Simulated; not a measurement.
Consider the following.

TaTe:
```cif
data_TaTe
_chemical_formula_sum 'Ta1 Te1'
_space_group_name_H-M_alt 'P 1'
_space_group_IT_number 1
_cell_length_a 3.37740
_cell_length_b 3.37740
_cell_length_c 3.37740
_cell_angle_alpha 90.000
_cell_angle_beta 90.000
_cell_angle_gamma 90.000
loop_
_space_group_symop_operation_xyz
  'x, y, z'
loop_
_atom_site_label
_atom_site_type_symbol
_atom_site_fract_x
_atom_site_fract_y
_atom_site_fract_z
_atom_site_occupancy
Ta1 Ta 0.00000 0.00000 0.00000 1
Te1 Te 0.50000 0.50000 0.50000 1
```

This is the PBEsol-relaxed structure.

All from PBEsol in a plane-wave PAW code, unless another level is named. Predict the Poisson's ratio.

0.25.

What about the highest zone-centre frequency?

133 cm⁻¹.

Next, the elastic constants (relaxed ions, GPa)?

C11 = 273, C12 = 104, C44 = 103.

Space group Pm-3m (CsCl type). The start of the workflow was typed in or built on a structure type; neither database checked (COD, Materials Project) lists it. Its standing as an ambient phase is unchecked. Symmetry was held in the PBEsol relaxation; of distortions, only those at the zone centre were tested. The run is not spin-polarised. With an odd number of electrons in the cell and no spin polarisation, the count alone makes it a metal. As this level gives no gap, shear constants depend on the k-mesh and smearing (Fermi–Dirac, 0.1 eV here). As this level gives no gap, phonon frequencies hold no LO–TO term and depend on the k-mesh and smearing (Fermi–Dirac, 0.1 eV here). On the denser mesh and wider smearing of the elastic run this cell carries a stress of 0.3 GPa. Scalar-relativistic: spin–orbit coupling is off unless named, which matters more the heavier the elements.

Potentials: the earlier of the program's two PAW sets. The files were generated under PBE; for other functionals the program regenerates the frozen cores, and for LDA and PBEsol the local potential too.
